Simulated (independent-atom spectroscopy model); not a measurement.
## X-ray fluorescence of SnO₂

Material: SnO₂, density 6.95 g/cm³ (nominal value). Simulated primary fluorescence of a thick homogeneous sample (Sherman equation, xraylib cascade cross sections); no secondary enhancement or detector response. Only a fixed set of main lines is modelled (Kα, Kβ; from Sc Lℓ, Lη, Lα, Lβ1-4,6,15, Lγ1-3; from Gd Mα and Mβ, which are rough), and Siegbahn partners within 80 eV are merged at their weighted mean. Lines under 1 keV or 0.3 % are left out.

Conditions: 8.048 keV photons, incidence 45°, take-off 45° from the surface.

```csv
energy (keV),assignment,relative intensity,depth (μm)
3.045,Sn Lℓ,3.0,1.4
3.272,Sn Lη,1.3,1.6
3.443,"Sn Lα1,2",100.0,1.8
3.663,Sn Lβ1,55.5,2.0
3.734,"Sn Lβ3,4",25.1,2.0
3.792,Sn Lβ6,0.88,2.1
3.905,"Sn Lβ2,15",14.4,2.2
4.132,Sn Lγ1,3.9,1.1
4.376,"Sn Lγ2,3",2.4,1.0
```

The depth is the 1/e sampling depth of each line in this geometry.

No peak is listed for O: its lines are not excited, lie outside the range or fall under the cut.
